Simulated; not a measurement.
Input file for the unnamed code:

Unnamed-code input:
```yaml
crystal:
  lattice:
    - [2.5438596728, -6.0132479788, 0.0]
    - [2.5438596728, 6.0132479788, 0.0]
    - [0.0, 0.0, 4.3263774451]
  atoms:
    - { symbol: Ba, position: [0.1363631555, 0.8636368445, 0.75] }
    - { symbol: Ba, position: [0.8636368445, 0.1363631555, 0.25] }
    - { symbol: Ge, position: [0.4360123159, 0.5639876841, 0.75] }
    - { symbol: Ge, position: [0.5639876841, 0.4360123159, 0.25] }
kpoints:
  mp_grid: { grid: [9, 9, 10] }
  band_path:
    path:
      - [[0.0, 0.0, 0.0], [-0.5, 0.5, 0.0], [-0.2947412468, 0.7052587532, 0.0]]  # Γ-Y-C_0
      - [[0.2947412468, 0.2947412468, 0.0], [0.0, 0.0, 0.0], [0.0, 0.0, 0.5], [0.2947412468, 0.2947412468, 0.5]]  # Σ_0-Γ-Z-A_0
      - [[-0.2947412468, 0.7052587532, 0.5], [-0.5, 0.5, 0.5], [-0.5, 0.5, 0.0]]  # E_0-T-Y
      - [[0.0, 0.0, 0.0], [0.0, 0.5, 0.0], [0.0, 0.5, 0.5], [0.0, 0.0, 0.5], [-0.5, 0.5, 0.5]]  # Γ-S-R-Z-T
    npoints: 10
hamiltonian:
  xc: r2scan
  pseudopotentials: { kind: paw }
scf:
  n_extra_bands: 8
  convergence: { dr2_threshold: 0.0000000001 }
  occupations: { method: gaussian, width: 0.05 }
checkpoint: { write: metal.run }
output:
  forces: true
  stress: true
  eigenvalues: true
  cutoff_correction: 700 eV
  dos:
    e_range: [-15.0, 12.0]
    de: 0.05
    nscf_kmesh: { grid: [13, 13, 14] }
    projected: { site_lists: { cell: [Ba, Ge] } }
```

Output (shortened):

```
Pseudopotentials: kind: paw
Pseudopotential: Ba, paw, valence charge 10
Pseudopotential: Ge, paw, valence charge 14
Functional definition: r2SCAN
Crystal: 4 atoms, lattice volume = 132.360 Å³
Basis set: ecut = 500 eV, 3347 PW (Γ), exchange–correlation on 192×192×128 points (64 copies of the dense FFT grid, shifted against one another)
Bands: 32, of which v1, the nominal top of the filled ones, is band 24 counted from 1 (23 counted from 0)
Symmetry: 8 space group operations
Space group: Cmcm (ITA 63), of the structure as read, at distance tolerance 5.1e-5 Å
k-points: 150 of 810
PAW frozen core: Ba, regenerated for the run's functional
PAW frozen core: Ge, regenerated for the run's functional
Initial wavefunctions: pseudopotential atomic-orbital guess
Eigensolver: davidson
Functional: x = r2scan, c = r2scan; τ floored in thin density (d = 2e-4 eV/Å³)
SCF iter   1: F=—  HF=-20537.498606 eV  |F-HF|=—  |Δ(HF+E_count)|=         —  Δρ=6.13e-3  dr2=1.04e-1  dr2_τ=7.61e-3  ethr=1.77e-3  ⟨swp⟩=7.8  Hψ=24278  notcnv=0  defer=31
all-band conjugate gradients solve this SCF's bands
preconditioner: auto → Kerker (q_TF=auto, 2.304 Å⁻¹)
SCF iter   2: F=—  HF=-20537.617048 eV  |F-HF|=—  |Δ(HF+E_count)|=   1.18e-1  Δρ=3.38e-3  dr2=4.41e-2  dr2_τ=4.01e-4  ethr=2.17e-4  ⟨swp⟩=3.0  Hψ=10567  notcnv=0  defer=370
SCF iter   3: F=—  HF=-20537.609646 eV  |F-HF|=—  |Δ(HF+E_count)|=   7.40e-3  Δρ=1.76e-3  dr2=1.28e-2  dr2_τ=1.80e-4  ethr=9.18e-5  ⟨swp⟩=3.2  Hψ=8458  notcnv=0  defer=370
SCF iter   4: F=—  HF=-20537.607225 eV  |F-HF|=—  |Δ(HF+E_count)|=   2.42e-3  Δρ=5.46e-4  dr2=7.19e-4  dr2_τ=1.46e-5  ethr=2.66e-5  ⟨swp⟩=2.5  Hψ=7177  notcnv=0  defer=370
SCF iter   5: F=—  HF=-20537.607425 eV  |F-HF|=—  |Δ(HF+E_count)|=   1.99e-4  Δρ=1.95e-4  dr2=1.51e-4  dr2_τ=1.16e-6  ethr=1.50e-6  ⟨swp⟩=2.1  Hψ=5771  notcnv=0  defer=370
SCF iter   6: F=—  HF=-20537.607427 eV  |F-HF|=—  |Δ(HF+E_count)|=   2.73e-6  Δρ=4.90e-5  dr2=8.86e-6  dr2_τ=1.71e-7  ethr=3.14e-7  ⟨swp⟩=2.1  Hψ=6027  notcnv=0  defer=370
SCF iter   7: F=—  HF=-20537.607427 eV  |F-HF|=—  |Δ(HF+E_count)|=   3.10e-8  Δρ=1.84e-5  dr2=1.10e-6  dr2_τ=7.98e-9  ethr=1.85e-8  ⟨swp⟩=2.4  Hψ=6987  notcnv=0  defer=370
SCF iter   8: F=—  HF=-20537.607449 eV  |F-HF|=—  |Δ(HF+E_count)|=   2.20e-5  Δρ=4.20e-6  dr2=3.02e-8  dr2_τ=7.08e-10  ethr=2.30e-9  ⟨swp⟩=2.0  Hψ=6490  notcnv=0  defer=370
SCF iter  11: F=-20537.607449 eV  HF=-20537.607449 eV  |F-HF|=9.46e-11  |Δ(HF+E_count)|=  1.16e-10  Δρ=1.94e-7  dr2=5.97e-11  dr2_τ=1.03e-12  ethr=1.00e-12  ⟨swp⟩=10.8  Hψ=23147  notcnv=0
SCF 1 converged in 11 iterations: F = -20537.607449 eV  dr2 = 5.97e-11
NSCF: frozen V_eff on 114 k-points
NSCF: frozen V_eff on 392 k-points
SCF converged after 11 iterations
Free energy (F): -20537.607449 eV
Harris-Foulkes:  -20537.607449 eV  (|F-HF|=9.46e-11)
Internal energy: -20537.606322 eV  (E = F + TS)
E sigma→0 (E₀):  -20537.606886 eV
Entropy (-TS):   -0.001127 eV (-0.282 meV/atom)
Estimated correction to a cutoff of 700 eV: -0.003184 eV
Fermi energy:    9.016288 eV
--- Per-component energies (eV) ---
  E_band       = -396.134511
  E_kinetic    = 559.931028
  E_local      = -6194.184649  (includes V_loc(G=0)·N_el)
  E_nonlocal   = 949.196072
  E_hartree    = 2708.478563
  E_xc         = -452.963323
  E_vxc        = -431.419325  (∫ρ·V_xc dr)
  E_paw        = -14569.598814  (= ΣΔE_a)
  E_vpaw       = -718.545083  (= ΣTr[D̂ρ^β])
  E_aug_tail   = 0.000032  (compensation charges beyond the density's cutoff)
  E_vtau       = 21.930644  (kinetic-family band-sum trace: ∫τ·v_τ [+ j·A + Jᵃ·Aᵃ] dr)
  E_ewald      = -3536.434533
  E_core_change = -2.030700  (= ΣΔE_core)
  E_smearing   = -0.001127  (= −TS)
  E_closure    = 0.000000  (closes the sum)
  Σ components = -20537.607449   (vs F -20537.607449, Δ=0.00e0)
  [band-id]    e_kinetic+e_local+e_nonlocal+2·e_hartree+e_vxc+e_vpaw+e_augmentation_tail+e_vtau = -396.134153   (vs E_band -396.134511, Δ=3.58e-4)
--- Forces (eV/Å), atoms counted from 1 ---
  atom   1  Ba     0.00000000    -0.00014640     0.00000000
  atom   2  Ba     0.00000000     0.00014640     0.00000000
  atom   3  Ge     0.00000000    -0.00008170     0.00000000
  atom   4  Ge     0.00000000     0.00008170     0.00000000
  max |Σ_I F_I| component: 0.0 eV/Å
--- Stress (GPa, compression-positive) ---
        0.002126       0.000000       0.000000
        0.000000       0.000225       0.000000
        0.000000       0.000000      -0.000105
  P = ⅓ Tr σ = 0.0007 GPa (0.007 kbar)
  The stress holds the Pulay correction. Without it, at fixed plane waves, as pw.x and ABINIT print it: P = -0.0180 GPa
  The stress includes an estimate of the error left by incomplete SCF convergence (largest component 0.0000 GPa).
--- Band table (eV; the first three rows and the last of 150) ---
  k-point 0: bands = ["-20.3604", "-20.2456", "-15.8014", "-15.7434", "-15.7079", "-15.6923", "-15.6411", "-15.6325", "-15.6303", "-15.6279", "-15.6153", "-15.5863", "-5.6369", "-5.1954", "-5.1396", "-5.1358", "-4.8817", "-4.8456", "-1.2983", "2.6683", "7.0134", "7.2744", "7.3494", "8.4304", "9.8894", "10.4782", "10.6150", "11.2821", "12.0920", "12.4155", "12.4760", "12.4817"]
  k-point 1: bands = ["-20.3554", "-20.2461", "-15.8020", "-15.7381", "-15.7130", "-15.6918", "-15.6452", "-15.6337", "-15.6277", "-15.6249", "-15.6149", "-15.5869", "-5.6172", "-5.1879", "-5.1746", "-5.1309", "-4.8978", "-4.8956", "-1.2047", "2.6309", "6.7098", "6.9972", "7.4362", "8.9694", "9.5084", "10.4389", "10.9658", "11.1384", "11.2006", "12.3310", "12.4431", "12.7453"]
  k-point 2: bands = ["-20.3415", "-20.2483", "-15.8019", "-15.7262", "-15.7245", "-15.6903", "-15.6530", "-15.6377", "-15.6213", "-15.6201", "-15.6140", "-15.5887", "-5.5613", "-5.2623", "-5.1677", "-5.1185", "-5.0291", "-4.9374", "-0.9357", "2.4486", "6.0569", "6.9638", "7.6271", "8.7944", "9.6634", "9.7586", "10.7578", "11.0428", "12.0178", "12.4237", "12.4778", "12.9749"]
  k-point 149: bands = ["-20.2791", "-20.2791", "-15.7773", "-15.7773", "-15.6772", "-15.6772", "-15.6708", "-15.6708", "-15.6123", "-15.6123", "-15.6009", "-15.6009", "-5.6875", "-5.6875", "-5.1033", "-5.1033", "-4.9465", "-4.9465", "0.7998", "0.7998", "6.1661", "6.1661", "7.5775", "7.5775", "9.8349", "9.8349", "10.9764", "10.9764", "11.1151", "11.1151", "13.9441", "13.9441"]
  band table: 32 of 32 bands, residual norms ≤ 1.0e-3 eV
```

Cost: around 2.5 core-minutes (rough) on shared cores.

The workflow started from a Materials Project entry (that database holds measured and hypothetical structures alike); the Crystallography Open Database files this formula in space group No. 63, but the cells were not matched. Whether it is the stable phase at ambient conditions was not checked. Symmetry was held in the r²SCAN relaxation; its stability against distortions is not shown here. Scalar-relativistic: spin–orbit coupling is off unless named, which matters more the heavier the elements.

Potentials: the later of the program's two PAW sets.

The unnamed code is a plane-wave DFT program.
